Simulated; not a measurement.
Mg3CdO4 in space group Pm-3m (No. 221; Mg on 3c, Cd on 1a, O on 3d, O on 1b) under volume change, the unnamed program at the PBEsol level (PAW), scaled uniformly.

```csv
V (Å³/atom),E − E(relaxed) (meV/atom),P (GPa),gap on the k-mesh (eV)
9.633,48.2,17.64,1.38
9.950,20.2,10.78,1.28
10.268,4.8,4.95,1.18
10.585,0.0,-0.01,1.09
10.903,4.3,-4.23,1.00
11.220,16.4,-7.84,0.92
11.538,35.0,-10.91,0.84
```

Task: What does a third-order Birch–Murnaghan fit give for V₀, B₀ and B′?

Result: V₀ = 10.58 Å³/atom, B₀ = 152 GPa, B′ = 4.3.

Task: How does the gap respond to pressure near equilibrium?

Result: dE_g/d ln V ≈ -3.0 eV, so dE_g/dP = −(dE_g/d ln V)/B₀ ≈ 20 meV/GPa (for the gap sampled on this mesh).

The workflow started from a Materials Project entry (that database holds measured and hypothetical structures alike); the Crystallography Open Database copy checked does not list it. With Mg and Cd taken as one species the cell has the higher symmetry Fm-3m, so it may be an ordered model of a mixed-site phase. Its standing as an ambient phase is unchecked. Symmetry was held in the PBEsol relaxation; of distortions, only those at the zone centre were tested. Spin–orbit coupling is left out wherever it is not named.

Potentials: the later of the program's two PAW sets.
